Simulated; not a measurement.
KNbO3 (cubic perovskite)

```
CELL_PARAMETERS angstrom
      4.02662     0.00000     0.00000
      0.00000     4.02662     0.00000
      0.00000     0.00000     4.02662
ATOMIC_POSITIONS crystal
  K  0.00000 0.00000 0.00000
  Nb 0.50000 0.50000 0.50000
  O  0.00000 0.50000 0.50000
  O  0.50000 0.50000 0.00000
  O  0.50000 0.00000 0.50000
```

The slice is a {210} plane (indices of the conventional cell) through the point (0.500, 0.000, 0.500) (fractional), spanned by u = [100] and v = [021] in vectors of this cell: u (4.03 Å) and v (9.00 Å, at 90° to u). It covers one period; positions are fractions (u, v).

Computed with PBE (plane waves to 420 eV, PAW, scalar-relativistic). k mesh 8×8×8. Near the nuclei the fields are pseudised (PAW); where an atom keeps semicore shells as valence, they peak there. KNbO3 is run without spin polarisation. KNbO3 was relaxed with its symmetry unable to fall. The PAW data are the program's earlier set. This is a high-temperature form of KNbO3.

Question: Around which element is the density of the highest valence band (whole band, smooth part) largest on this plane?

Answer: O. Mean over a disc round each atom, of radius 0.45 times the shortest bond: O 0.112, K 0.001 e/Å³.

Question: Around which element is the density of the lowest conduction band (whole band as if filled, smooth part) largest on this plane?

Answer: O. Mean over a disc round each atom, of radius 0.45 times the shortest bond: O 0.026, K 0.001 e/Å³.

Question: Predict the map of the electrostatic potential energy of an electron, from the cell's mean on the slice.

Answer: 
```
|xx899998x|
|026899862|
|002788720|
|000788700|
|003888830|
|026899862|
|778766787|
|997200279|
|9840xx048|
|982xxxx28|
|9840xx048|
|997200279|
|778766787|
|026899862|
|003888830|
|000788700|
|002788720|
|026899862|
|xx899998x|
|xx899998x|
```
Scale: ten equal steps from 1.00 (start of '0') to 9.32 (end of '9'), in the order '0123456789'. Values: electrostatic potential energy of an electron, from the cell's mean, in eV. The map has 9 points along u (one character each, u = 0 at the left) and 20 along v (v = 0 in the bottom row). Points within 0.8 Å of a nucleus are blanked (x), as the pseudised field means little there. Values under 1 eV are set to 1. The zero, the cell's mean, hangs on the PAW cores.
